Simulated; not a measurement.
MgAlNO:
```cif
data_AlMgNO
_chemical_formula_sum 'Al1 Mg1 O1 N1'
_space_group_name_H-M_alt 'P3m1'
_space_group_IT_number 156
_space_group_name_Hall 'P 3 -2"'
_cell_length_a 3.17984
_cell_length_b 3.17984
_cell_length_c 5.08314
_cell_angle_alpha 90.000
_cell_angle_beta 90.000
_cell_angle_gamma 120.000
loop_
_atom_site_label
_atom_site_type_symbol
_atom_site_symmetry_multiplicity
_atom_site_Wyckoff_symbol
_atom_site_fract_x
_atom_site_fract_y
_atom_site_fract_z
_atom_site_occupancy
Al1 Al 1 b 0.33333 0.66667 0.50271 1
Mg1 Mg 1 c 0.66667 0.33333 0.00659 1
O1 O 1 b 0.33333 0.66667 0.14130 1
N1 N 1 c 0.66667 0.33333 0.59938 1
```

Relaxed at zero pressure with DFT-PBEsol with PAW potentials.

Task: The volume is lowered by 9 % and shape and atoms relax at that volume. What pressure results, and how do the axes share the change?

Result: 17.4 GPa; a -2.5 %, b -2.5 %, c -4.2 %; the energy rises by 51 meV/atom.

Task: The gap sampled on the k-mesh is 3.30 eV before. And after?

Result: 4.01 eV.

Task: Give the new structure.

Result: 
Space group P3m1 (No. 156); a = 3.100 Å, b = 3.100 Å, c = 4.868 Å, α = 90.00°, β = 90.00°, γ = 120.00°

```json
[
 {"atom": "Al", "site": "1b", "symmetry": "3m.", "x": "0.3333", "y": "0.6667", "z": "0.5057"},
 {"atom": "Mg", "site": "1c", "symmetry": "3m.", "x": "0.6667", "y": "0.3333", "z": "0.0085"},
 {"atom": "O", "site": "1b", "symmetry": "3m.", "x": "0.3333", "y": "0.6667", "z": "0.1367"},
 {"atom": "N", "site": "1c", "symmetry": "3m.", "x": "0.6667", "y": "0.3333", "z": "0.5991"}
]
```

The phase is kept; no other phase was compared at this pressure.

The start of the workflow was typed in or built on a structure type; neither database checked (COD, Materials Project) lists it. Whether it is the stable phase at ambient conditions was not checked. Symmetry was held in the PBEsol relaxation; its stability against distortions is not shown here. The volume moved by -22 % from the start of the relaxation.

Potentials: the earlier of the program's two PAW sets. The files were generated under PBE; for other functionals the program regenerates the frozen cores, and for LDA and PBEsol the local potential too.
